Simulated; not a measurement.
A starting guess for VGe₂:

```yaml
crystal:
  lattice:
    - [4.46619, 0.00000, 0.00000]
    - [-2.23310, 3.86783, 0.00000]
    - [0.00000, 0.00000, 4.83582]
  atoms:
    - { symbol: V, position: [0.00000, 0.00000, 0.00000], spin: 2.0 }
    - { symbol: Ge, position: [0.33333, 0.66667, 0.50000] }
    - { symbol: Ge, position: [0.66667, 0.33333, 0.50000] }
```

### Question
What pressure does plane-wave PAW PBE find here?

### Answer
-7.9 GPa.

### Question
Cell and atoms are relaxed under the start's symmetry. What changes?

### Answer
The volume shrinks by 42.6 % and the energy changes by -892 meV/atom; space group P6/mmm. Structure at the end of this first relaxation, on a coarse k-mesh:
```yaml
crystal:
  lattice:
    - [4.61251, 0.00000, 0.00000]
    - [-2.30626, 3.99455, 0.00000]
    - [0.00000, 0.00000, 2.60104]
  atoms:
    - { symbol: V, position: [0.00000, 0.00000, 0.00000] }
    - { symbol: Ge, position: [0.33333, 0.66667, 0.50000] }
    - { symbol: Ge, position: [0.66667, 0.33333, 0.50000] }
```

A made-up cell: these elements were put on the sites of a structure type; neither database checked (COD, Materials Project) lists it. Whether it is the stable phase at ambient conditions was not checked. Symmetry was held in the PBE relaxation; whether a distortion lowers the energy is not shown. The workflow began spin-polarised and lost its moments.

Potentials: the later of the program's two PAW sets.
